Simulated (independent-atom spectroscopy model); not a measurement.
## X-ray reflectivity of TiN / Si

Model calculation of the specular X-ray reflectivity by Parratt recursion with Névot-Croce roughness and Henke factors; no beam divergence or background; θ is the grazing angle of incidence, not 2θ. Photon energy 8047.8 eV; layers from the top.

```
layer  density (g/cm³)  thickness (nm)  roughness of its top (nm)
  TiN             4.47            24.3                       0.49
   Si             2.33       substrate                       0.65
```

```csv
θ (°),log₁₀ R
0.09,-0.02
0.13,-0.03
0.17,-0.04
0.21,-0.06
0.25,-0.09
0.29,-0.20
0.33,-0.81
0.37,-1.24
0.41,-1.22
0.45,-1.86
0.49,-2.11
0.53,-1.85
0.57,-2.07
0.61,-2.72
0.65,-2.64
0.69,-2.41
0.73,-2.60
0.77,-3.16
0.81,-3.18
0.85,-2.89
0.89,-2.98
0.93,-3.43
0.97,-3.70
1.01,-3.36
1.05,-3.32
1.09,-3.64
1.13,-4.09
1.17,-3.83
1.21,-3.67
1.25,-3.84
1.29,-4.29
1.33,-4.32
1.37,-4.05
1.41,-4.09
1.45,-4.41
1.49,-4.72
1.53,-4.47
1.57,-4.38
1.61,-4.56
1.65,-4.94
1.69,-4.91
1.73,-4.72
1.77,-4.77
1.81,-5.07
1.85,-5.29
1.89,-5.11
1.93,-5.04
1.97,-5.22
2.01,-5.53
2.05,-5.51
```

The reflectivity stays below one half from 0.33° on. Away from its ends the grid shows 9 minima deeper than 0.02 in log₁₀ R, and log₁₀ R is -5.5 at 2.05°.
